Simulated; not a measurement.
CdH$_{2}$O$_{2}$ in space group P-3m1 (No. 164; Cd on 1a, H on 2d, O on 2d) under volume change, DFT-r²SCAN+D4 with PAW potentials, shape and atoms relaxed at each volume.

```
V (Å³/atom)  E − E(relaxed) (meV/atom)     P (GPa)  gap on the k-mesh (eV)
-----------  -------------------------  ----------  ----------------------
8.910                             15.4        6.35                    2.38
9.204                       (withheld)  (withheld)              (withheld)
9.498                              1.4        1.64                    2.34
9.792                              0.0        0.01                    2.32
10.085                      (withheld)  (withheld)              (withheld)
10.379                             4.3       -2.12                    2.29
10.673                             8.8       -2.74                    2.29
```

Q: What belongs in the gaps?

A: 
- 9.204, E − E(relaxed) (meV/atom): 6.3
- 9.204, P (GPa): 3.74
- 9.204, gap on the k-mesh (eV): 2.36
- 10.085, E − E(relaxed) (meV/atom): 1.2
- 10.085, P (GPa): -1.23
- 10.085, gap on the k-mesh (eV): 2.30

Q: What does a third-order Birch–Murnaghan fit give for V₀, B₀ and B′?

A: V₀ = 9.80 Å³/atom, B₀ = 46.3 GPa, B′ = 8.1.

Q: How does the gap respond to pressure near equilibrium?

A: dE_g/d ln V ≈ -0.5 eV, so dE_g/dP = −(dE_g/d ln V)/B₀ ≈ 11 meV/GPa (for the gap sampled on this mesh).

The workflow started from a Materials Project entry (that database holds measured and hypothetical structures alike); the Crystallography Open Database copy checked does not list it. Its standing as an ambient phase is unchecked. The r²SCAN+D4 relaxation kept the symmetry of its start; its stability against distortions is not shown here. Spin–orbit coupling is left out wherever it is not named.

Potentials: the later of the program's two PAW sets.
